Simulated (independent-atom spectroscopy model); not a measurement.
Simulated survey. Each area is atoms × Dirac-Hartree-Slater cross section × dipole angular factor (unpolarised light) × TPP-2M mean free path, with flat transmission and tabulated elemental binding energies, so there are no chemical shifts. The TPP-2M gap parameter is set to 0, which shortens the paths if the solid is an insulator. Listed are full shells bound by more than 14 eV, with kinetic energy above 150 eV and area above 1 % of the strongest (a doublet is listed only if both partners pass the cuts on binding and kinetic energy, and then whole if its stronger partner passes 1 %); Auger lines and the 2s levels of N, O and F are left out, and shallow levels are bands in real solids. Conditions: photon energy 1253.6 eV, 90° between source and analyser; density 3.878 g/cm³.

Question: Which composition gives this spectrum?

```
binding energy (eV)  relative intensity
               15.3                 9.0
               16.3                 4.7
               30.5                 5.5
               35.5                 9.2
               37.6                 4.7
               63.2                 4.7
              112.0                56.5
              113.0                38.9
              227.9                56.7
              231.1                39.0
              239.1                75.3
              248.7                38.2
              326.7                31.6
              394.0                47.9
              411.6                23.7
              506.3                17.6
              532.0               100.0
```

In this model the signal per atom, relative to the largest, is 0.664 for the peak at 239.1, 1.00 for the peak at 227.9, 0.441 for the peak at 532.0.

A. Rb₂MoO₄
B. Rb₂Mo₃O₁₀
C. Rb₂MoO₂
D. Rb₂MoO₈

Answer: A. Assignments: 15.3 Rb 4p3/2, 16.3 Rb 4p1/2, 30.5 Rb 4s, 35.5 Mo 4p3/2, 37.6 Mo 4p1/2, 63.2 Mo 4s, 112.0 Rb 3d5/2, 113.0 Rb 3d3/2, 227.9 Mo 3d5/2, 231.1 Mo 3d3/2, 239.1 Rb 3p3/2, 248.7 Rb 3p1/2, 326.7 Rb 3s, 394.0 Mo 3p3/2, 411.6 Mo 3p1/2, 506.3 Mo 3s, 532.0 O 1s. Intensity over signal per atom gives Rb 75.3/0.664 ≈ 110, Mo 56.7/1.00 ≈ 57, O 100.0/0.441 ≈ 230, in the ratio 2 : 1 : 4.
